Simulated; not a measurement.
WN in space group P-6m2 (No. 187; W on 1a, N on 1f), a = 2.850 Å, b = 2.850 Å, c = 2.894 Å, α = 90.00°, β = 90.00°, γ = 120.00°.

Relaxed with r²SCAN in a plane-wave PAW code. Indices refer to the conventional cell of P-6m2, a = b = 2.8499 Å, c = 2.8945 Å, α = β = 90.00°, γ = 120.00°.

Simulate the powder diffraction pattern (neutron, λ = 1.5401 Å; lines above 1 %) up to 2θ = 90°.

Simulated powder pattern, neutron, λ = 1.5401 Å (kinematic, ideal powder, no thermal factors, coherent scattering alone; the 30 strongest lines at most, above 1 %, up to 2θ = 90°):

```tsv
2θ (°)	d (Å)	I/Imax (%)	hkl
30.86	2.894	4.8	(0001)
36.36	2.468	35	(1 0 -1 0)
48.41	1.878	100	(1 0 -1 1)
64.29	1.447	14	(0002)
65.42	1.425	40	(1 1 -2 0)
74.07	1.278	6.8	(1 1 -2 1)
76.17	1.248	21	(1 0 -1 2)
77.22	1.234	11	(2 0 -2 0)
85.43	1.135	45	(2 0 -2 1)
```

A made-up cell: these elements were put on the sites of a structure type; the Crystallography Open Database files this formula in space group No. 187, but the cells were not matched. Whether it is the stable phase at ambient conditions was not checked. Symmetry was held in the r²SCAN relaxation; whether a distortion lowers the energy is not shown. No spin polarisation was allowed. Scalar-relativistic: spin–orbit coupling is off unless named, which matters more the heavier the elements.

Potentials: the later of the program's two PAW sets.
